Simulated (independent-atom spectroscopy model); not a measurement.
## GdCdPd: microprobe k-ratios

Material: GdCdPd, density 9.605 g/cm³ (from a cell in the Crystallography Open Database). Simulated microprobe data: single-scattering Monte Carlo (8000 tracks, Dirac elastic cross sections, Joy-Luo stopping), k-ratios against notional pure-element standards, absorption on the way out, no fluorescence or Coster-Kronig feeding. H to Be give no line.

Input settings:

```yaml
task: "epma"
elements: ["Gd", "Cd", "Pd"]
counts: [1, 1, 1]
density: 9.605   # g/cm^3
beam_energy: 20.0   # keV
take_off_angle: 40   # deg
```

Beam 20 keV at normal incidence, take-off angle 40°.

```
 line  mass share (%)  k-ratio  k / mass fraction  escaping fraction  mean depth (nm)
Gd Lα            41.8    0.385               0.92               0.88              240
Cd Lα            29.9    0.280               0.94               0.75              280
Pd Lα            28.3    0.253               0.89               0.69              290
```

Run: 0.91 s of CPU time on 1 thread of Intel(R) Xeon(R) Processor @ 2.60GHz (shared host), peak memory 0.87 GiB. The time includes the standards where they had not yet been cached.
